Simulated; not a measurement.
With LDA (plane waves, PAW), Cs in the fcc (Cu type) structure (Fm-3m) relaxes to a = 7.273 Å. Cs has 12 nearest neighbours from 5.14 Å (cuboctahedral).

Electronic character: metallic (no gap).

The first step of the workflow began from a Materials Project structure, measured or hypothetical; the Crystallography Open Database files this formula in space group No. 225, but the cells were not matched. It is not the phase usual at ambient conditions (space group No. 229). The cell was relaxed with LDA under the symmetry of its start; whether a distortion lowers the energy is not shown. Scalar-relativistic: spin–orbit coupling is off unless named, which matters more the heavier the elements.

Potentials: the later of the program's two PAW sets.
